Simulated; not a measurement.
Polymorphs of TiPbO$_{3}$, each relaxed with HSE06 in a plane-wave PAW code:

A: P4mm
a = b = 3.8077 Å, c = 4.6859 Å, α = β = γ = 90.00°

```csv
atom,site,symmetry,x,y,z
Ti,1b,4mm,0.5000,0.5000,0.4808
Pb,1a,4mm,0.0000,0.0000,0.0392
O,1b,4mm,0.5000,0.5000,0.8469
O,2c,2mm.,0.0000,0.5000,0.3695
```

B: cubic perovskite (Pm-3m)
a = 3.9226 Å, b = 3.9226 Å, c = 3.9226 Å, α = 90.00°, β = 90.00°, γ = 90.00°

```csv
atom,site,symmetry,x,y,z
Pb,1a,m-3m,0.0000,0.0000,0.0000
Ti,1b,m-3m,0.5000,0.5000,0.5000
O,3c,4/mm.m,0.0000,0.5000,0.5000
```

### Question
Put the candidates in order of energy per atom at 0 K, lowest first, for HSE06.

### Answer
A (+0 meV/atom), B (+44 meV/atom)

### Question
Give each one's gap.

### Answer
A 3.21 eV; B 2.72 eV.

Built on a structure type that need not be the filed one of that space group: A. Not the usual ambient phase: B. Relaxed far from the usual cell of the phase: A. All cells were relaxed under the symmetry of their starts (and spin orders); stability against distortions was not tested throughout. Rows with no word on spin ran without spin polarisation. Scalar-relativistic: spin–orbit coupling is off unless named, which matters more the heavier the elements.

Potentials: the later of the program's two PAW sets.
